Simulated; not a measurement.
Nb₃Au:
```
CELL_PARAMETERS angstrom
      5.17537     0.00000     0.00000
      0.00000     5.17537     0.00000
      0.00000     0.00000     5.17537
ATOMIC_POSITIONS crystal
  Nb 0.50000 0.25000 0.00000
  Nb 0.50000 0.75000 0.00000
  Nb 0.25000 0.00000 0.50000
  Nb 0.75000 0.00000 0.50000
  Nb 0.00000 0.50000 0.25000
  Nb 0.00000 0.50000 0.75000
  Au 0.50000 0.50000 0.50000
  Au 0.00000 0.00000 0.00000
```

Relaxed with PBEsol. Special points in fractions of this cell's reciprocal vectors: Γ (0.000, 0.000, 0.000); X (0.000, 0.500, 0.000); M (0.500, 0.500, 0.000); R (0.500, 0.500, 0.500).

Task: List the band energies nearest the Fermi level at these points for plane-wave PAW PBEsol with spin–orbit coupling.

Result: In eV from the Fermi level; about four levels below and three above (degenerate sets whole), none deeper than 8.9 eV; points with the same levels are listed once.

```csv
k,below,above
Γ,-1.08 -1.08 -1.08 -1.08,0.09 0.09 0.09 0.09
X,-0.28 -0.28 -0.28 -0.28,0.38 0.38 0.38 0.38
M,-0.11 -0.11 -0.05 -0.05,0.89 0.89 0.95 0.95
R,-1.05 -1.05 -1.05 -1.05,0.73 0.73 0.73 0.73 0.73 0.73 0.73 0.73
```

Space group Pm-3n (A15 (Cr3Si type)). The workflow started from a Materials Project entry (that database holds measured and hypothetical structures alike); the Crystallography Open Database files this formula in space group No. 223, but the cells were not matched. Whether it is the stable phase at ambient conditions was not checked. The PBEsol relaxation kept the symmetry of its start; whether a distortion lowers the energy is not shown. No spin polarisation was allowed.

Potentials: the later of the program's two PAW sets.
